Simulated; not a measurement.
InP:
```
CELL_PARAMETERS angstrom
      4.14878     0.00000     0.00000
     -2.07439     3.59295     0.00000
      0.00000     0.00000     6.80899
ATOMIC_POSITIONS crystal
  In 0.66667 0.33333 0.50021
  In 0.33333 0.66667 0.00021
  P  0.66667 0.33333 0.87479
  P  0.33333 0.66667 0.37479
```

Relaxed with PBEsol. Special points in fractions of this cell's reciprocal vectors: Γ (0.000, 0.000, 0.000); M (0.500, 0.000, 0.000); K (0.333, 0.333, 0.000); A (0.000, 0.000, 0.500); L (0.500, 0.000, 0.500); H (0.333, 0.333, 0.500).

Task: List the band energies nearest the valence-band maximum at these points for PBEsol (plane waves, PAW).

Result: In eV from the valence-band maximum; about four levels below and three above (degenerate sets whole), none deeper than 8.9 eV; points with the same levels are listed once.

| k | below | above |
|---|---|---|
| Γ | -1.04 -1.04 -0.11 0.00 0.00 | 0.64 1.13 3.87 3.87 |
| M | -3.53 -2.35 -1.99 -1.01 | 1.74 2.46 3.57 |
| K | -3.94 -2.59 -2.59 -2.35 | 2.46 4.24 4.24 |
| A | -0.57 -0.57 -0.57 -0.57 | 1.71 1.71 4.47 4.47 4.47 4.47 |
| L | -1.83 -1.83 -1.78 -1.78 | 1.67 1.67 3.20 3.20 |
| H | -3.29 -3.29 -1.47 -1.47 | 2.45 2.45 4.55 4.55 |

Space group P6_3mc (wurtzite). The workflow started from a Materials Project entry (that database holds measured and hypothetical structures alike); the Crystallography Open Database copy checked does not list it. It is not the phase usual at ambient conditions (space group No. 216). Symmetry was held in the PBEsol relaxation; whether a distortion lowers the energy is not shown. Scalar-relativistic: spin–orbit coupling is off unless named, which matters more the heavier the elements.

Potentials: the later of the program's two PAW sets.
